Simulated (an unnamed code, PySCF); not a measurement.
A molecule has these computed properties:

```
Quantity                                                                                                                                                              Result
------------------------------------------------------------------------------------------------------------------------------------------------------------  --------------
orbital gap (B3LYP/def2-TZVPD, PySCF; gas phase, geometry PBE0-D3(BJ)/def2-SVP)                                                                                      3.47 eV
orbital gap (PBE/def2-TZVPD, PySCF; gas phase, geometry B3LYP-D3(BJ)/def2-SVP)                                                                                       2.24 eV
atomisation energy (CCSD(T)/CBS(def2-TZVPP,def2-QZVPP) + [CCSDT(Q) - CCSD(T)]/def2-TZVPP, the unnamed code; electronic, to ground-state atoms. No spin-orbit coupling)  138.1 kcal/mol
highest occupied level (B3LYP/def2-TZVPD, PySCF; gas phase, geometry PBE0-D3(BJ)/def2-SVP)                                                                          -7.01 eV
highest occupied level (PBE/def2-TZVPD, PySCF; gas phase, geometry PBE0-D3(BJ)/def2-SVP)                                                                            -6.20 eV
highest occupied level (CAM-B3LYP/def2-TZVPD, PySCF; gas phase, geometry B3LYP-D3(BJ)/def2-SVP)                                                                     -8.42 eV
mean static polarisability (B3LYP/def2-TZVPD, PySCF; gas phase, geometry PBE0-D3(BJ)/def2-SVP)                                                                     129 bohr³
highest occupied level (PBE/def2-TZVPD, PySCF; gas phase, geometry B3LYP-D3(BJ)/def2-SVP)                                                                           -6.20 eV
dipole moment (CAM-B3LYP/def2-TZVPD, PySCF; gas phase, geometry B3LYP-D3(BJ)/def2-SVP)                                                                                4.09 D
```

Q: Which substance is it?
A. I2Pb (SMILES [I][Pb][I])
B. ClFPb (SMILES [F][Pb][Cl])
C. BI2+ (cation, SMILES I[B+]I)
D. BeClI (SMILES [Cl][Be][I])

A: A, I2Pb (SMILES [I][Pb][I]). The others differ: BI2+ (cation, SMILES I[B+]I) has highest occupied level -13.47 eV (B3LYP/def2-TZVPD, PySCF; gas phase, geometry B3LYP-D3(BJ)/def2-TZVP) and orbital gap 4.04 eV (PBE/def2-TZVPD, PySCF; gas phase, geometry B3LYP-D3(BJ)/def2-TZVP); BeClI (SMILES [Cl][Be][I]) has orbital gap 7.00 eV (B3LYP/def2-TZVPD, PySCF; gas phase, geometry B3LYP-D3(BJ)/def2-TZVP) and mean static polarisability 64.3 bohr³ (B3LYP/def2-TZVPD, PySCF; gas phase, geometry B3LYP-D3(BJ)/def2-TZVP); ClFPb (SMILES [F][Pb][Cl]) has mean static polarisability 55.7 bohr³ (B3LYP/def2-TZVPD, PySCF; gas phase, geometry r2SCAN-D4/def2-TZVP) and orbital gap 4.98 eV (B3LYP/def2-TZVPD, PySCF; gas phase, geometry r2SCAN-D4/def2-TZVP).

The unnamed code is a program for electronic structure.
